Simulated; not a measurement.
Task: Each is relaxed and computed with PBEsol (plane waves, PAW). Which is the only metal?
A) SnC, zinc blende
B) BeSnN2, R-3m (Sn on 3b, Be on 3a, N on 6c)
C) SnGe, P-6m2 (Sn on 1a, Ge on 1f)
D) SiGe, wurtzite

Result: C, SnGe, P-6m2 (Sn on 1a, Ge on 1f). SnGe: metal; SnC: gap 0.77 eV (direct); SiGe: gap 0.35 eV (indirect); BeSnN2: gap 1.32 eV (indirect). Constructed cells (a structure type filled with these elements, in neither database checked): SnGe, P-6m2 (Sn on 1a, Ge on 1f). Typed or built starts, not in the databases checked: SnC, zinc blende; BeSnN2, R-3m (Sn on 3b, Be on 3a, N on 6c). Standing as an ambient phase not checked: SiGe, wurtzite. All cells were relaxed under the symmetry of their starts (and spin orders); stability against distortions was not tested throughout. Scalar-relativistic: spin–orbit coupling is off unless named, which matters more the heavier the elements.

Potentials: the earlier of the program's two PAW sets. The files were generated under PBE; for other functionals the program regenerates the frozen cores, and for LDA and PBEsol the local potential too.
